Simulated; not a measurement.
An elastic tensor (GPa, Voigt order, standard axes) from plane-wave PAW PBEsol:

```
 110  49.2  49.2   0.0   0.0   0.0
49.2   110  49.2   0.0   0.0   0.0
49.2  49.2   110   0.0   0.0   0.0
 0.0   0.0   0.0  55.0   0.0   0.0
 0.0   0.0   0.0   0.0  55.0   0.0
 0.0   0.0   0.0   0.0   0.0  55.0
```

**Question.** Pick the material that matches.
(A) AlP, zinc blende
(B) GaN, rock salt
(C) GaAs, zinc blende
(D) AgI, zinc blende

**Answer.** C, GaAs, zinc blende

Space group F-43m (zinc blende). Symmetry was held in the PBEsol relaxation.

Potentials: the later of the program's two PAW sets.
